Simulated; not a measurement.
Input:

Input:
```yaml
crystal:
  lattice:
    - [0.0, 3.0224132541, 3.0224132541]
    - [3.0224132541, 0.0, 3.0224132541]
    - [3.0224132541, 3.0224132541, 0.0]
  atoms:
    - { symbol: Ba, position: [0.0, 0.0, 0.0] }
    - { symbol: F, position: [0.25, 0.25, 0.25] }
    - { symbol: F, position: [0.75, 0.75, 0.75] }
kpoints:
  mp_grid: { grid: [8, 8, 8] }
  band_path:
    path:
      - [[0.0, 0.0, 0.0], [0.5, 0.0, 0.5], [0.625, 0.25, 0.625]]  # Γ-X-U
      - [[0.375, 0.375, 0.75], [0.0, 0.0, 0.0], [0.5, 0.5, 0.5], [0.5, 0.25, 0.75], [0.5, 0.0, 0.5]]  # K-Γ-L-W-X
      - [VBM, CBM]
    npoints: 18
basis: { xc_grid: 2 }
hamiltonian:
  xc: lda
  pseudopotentials: { kind: paw }
scf:
  n_extra_bands: 8
  convergence: { dr2_threshold: 0.0000000001 }
  occupations: { method: fixed }
checkpoint: { write: static.run }
output:
  forces: true
  stress: true
  eigenvalues: true
  cutoff_correction: 700 eV
  dos:
    e_range: [-15.0, 12.0]
    de: 0.05
    nscf_kmesh: { grid: [12, 12, 12] }
    projected: { site_lists: { cell: [Ba, F] } }
```

Output (shortened):

```
Pseudopotential: Ba, paw, valence charge 10
Pseudopotential: F, paw, valence charge 7
Functional definition: SPW92
Crystal: 3 atoms, lattice volume = 55.219 Å³
Basis set: ecut = 420 eV, 1067 PW (Γ), exchange–correlation on 60×60×60 points (8 copies of the dense FFT grid, shifted against one another)
Bands: 20, of which v1, the nominal top of the filled ones, is band 12 counted from 1 (11 counted from 0)
Symmetry: 48 space group operations
Space group: Fm-3m (ITA 225), of the structure as read, at distance tolerance 3.8e-5 Å
k-points: 29 of 512
SCF iter   1: F=—  HF=-7373.382377 eV  |F-HF|=—  |Δ(HF+E_count)|=         —  Δρ=1.67e-2  dr2=1.15e-1  ethr=1.77e-3  ⟨swp⟩=4.7  Hψ=2777  notcnv=0  defer=160
preconditioner: auto → none
SCF iter   2: F=—  HF=-7373.360905 eV  |F-HF|=—  |Δ(HF+E_count)|=   2.15e-2  Δρ=1.11e-2  dr2=3.71e-2  ethr=4.78e-4  ⟨swp⟩=2.3  Hψ=1210  notcnv=0  defer=161
SCF iter   3: F=—  HF=-7373.349821 eV  |F-HF|=—  |Δ(HF+E_count)|=   1.11e-2  Δρ=1.46e-3  dr2=5.69e-4  ethr=1.55e-4  ⟨swp⟩=2.5  Hψ=750  notcnv=0  defer=166
SCF iter   4: F=—  HF=-7373.349669 eV  |F-HF|=—  |Δ(HF+E_count)|=   1.51e-4  Δρ=1.70e-4  dr2=8.02e-6  ethr=2.37e-6  ⟨swp⟩=2.4  Hψ=1077  notcnv=0  defer=167
SCF iter   5: F=—  HF=-7373.349667 eV  |F-HF|=—  |Δ(HF+E_count)|=   2.54e-6  Δρ=1.08e-5  dr2=4.46e-8  ethr=3.34e-8  ⟨swp⟩=2.1  Hψ=734  notcnv=0  defer=151
SCF iter   6: F=—  HF=-7373.349668 eV  |F-HF|=—  |Δ(HF+E_count)|=   1.08e-6  Δρ=2.34e-6  dr2=2.25e-9  ethr=1.86e-10  ⟨swp⟩=2.0  Hψ=820  notcnv=0  defer=143
SCF iter   7: F=-7373.349668 eV  HF=-7373.349668 eV  |F-HF|=0.00e0  |Δ(HF+E_count)|=  5.93e-10  Δρ=1.50e-7  dr2=6.13e-12  ethr=1.00e-12  ⟨swp⟩=11.0  Hψ=5274  notcnv=0
SCF 1 converged in 7 iterations: F = -7373.349668 eV  dr2 = 6.13e-12
NSCF: frozen V_eff on 16 k-points
NSCF: frozen V_eff on 16 k-points
NSCF: frozen V_eff on 16 k-points
NSCF: frozen V_eff on 16 k-points
NSCF: frozen V_eff on 2 k-points
NSCF: frozen V_eff on 4 k-points
NSCF: frozen V_eff on 8 k-points
NSCF: frozen V_eff on 8 k-points
NSCF: frozen V_eff on 7 k-points
NSCF: frozen V_eff on 9 k-points
NSCF: frozen V_eff on 6 k-points
NSCF: frozen V_eff on 129 k-points
NSCF: frozen V_eff on 72 k-points
SCF converged after 7 iterations
Free energy (F): -7373.349668 eV
Harris-Foulkes:  -7373.349668 eV  (|F-HF|=0.00e0)
Internal energy: -7373.349668 eV  (E = F + TS)
E sigma→0 (E₀):  -7373.349668 eV
Estimated correction to a cutoff of 700 eV: -0.016125 eV
Fermi energy:    3.458234 eV
--- Per-component energies (eV) ---
  E_band       = -91.525763
  E_kinetic    = 582.246204
  E_local      = -1495.863086  (includes V_loc(G=0)·N_el)
  E_nonlocal   = 211.536234
  E_hartree    = 561.960027
  E_xc         = -325.216181
  E_vxc        = -340.789752  (∫ρ·V_xc dr)
  E_paw        = -5432.622828  (= ΣΔE_a)
  E_vpaw       = -172.579390  (= ΣTr[D̂ρ^β])
  E_aug_tail   = 0.004041  (compensation charges beyond the density's cutoff)
  E_ewald      = -1475.903097
  E_core_change = 0.509019  (= ΣΔE_core)
  E_smearing   =  0.000000  (= −TS)
  E_closure    = 0.000000  (closes the sum)
  Σ components = -7373.349668   (vs F -7373.349668, Δ=0.00e0)
  [band-id]    e_kinetic+e_local+e_nonlocal+2·e_hartree+e_vxc+e_vpaw+e_augmentation_tail = -91.525696   (vs E_band -91.525763, Δ=6.74e-5)
--- Forces (eV/Å), atoms counted from 1 ---
  atom   1  Ba     0.00000000     0.00000000     0.00000000
  atom   2  F      0.00000000     0.00000000     0.00000000
  atom   3  F      0.00000000     0.00000000     0.00000000
  max |Σ_I F_I| component: 1.85e-17 eV/Å
--- Stress (GPa, compression-positive) ---
       -0.014455       0.000000       0.000000
        0.000000      -0.014455       0.000000
        0.000000       0.000000      -0.014455
  P = ⅓ Tr σ = -0.0145 GPa (-0.145 kbar)
--- Band table (eV; the first three rows and the last of 29) ---
  k-point 0: bands = ["-19.2813", "-15.2075", "-15.0332", "-3.9461", "-3.9461", "-3.9461", "1.6637", "1.6637", "1.6637", "3.2924", "3.2924", "3.2924", "10.2231", "12.9031", "12.9031", "15.4733", "15.4733", "15.4733", "16.2704", "16.2704"]
  k-point 1: bands = ["-19.2372", "-15.2268", "-15.0914", "-3.9889", "-3.9829", "-3.9829", "1.7429", "1.7429", "1.8691", "3.1708", "3.2756", "3.2756", "10.6018", "12.8820", "12.8820", "15.2445", "15.4782", "15.4782", "16.0675", "16.4114"]
  k-point 2: bands = ["-19.1246", "-15.3080", "-15.2039", "-4.0772", "-4.0679", "-4.0679", "1.9194", "1.9194", "2.3548", "2.9316", "3.2507", "3.2507", "11.4453", "12.8628", "12.8628", "14.6701", "15.5085", "15.5085", "15.7912", "16.6279"]
  k-point 28: bands = ["-18.8239", "-15.5008", "-15.5008", "-4.5486", "-4.1054", "-4.1054", "2.0159", "2.8579", "3.0256", "3.0667", "3.0667", "3.1196", "10.8946", "13.5723", "13.7641", "13.7641", "16.1426", "16.1426", "16.1530", "16.7545"]
```

Cost: roughly 13 core-seconds on shared cores.

The LDA relaxation kept the symmetry of its start. Spin–orbit coupling is left out wherever it is not named.

Potentials: the later of the program's two PAW sets.

The program is a plane-wave DFT code.
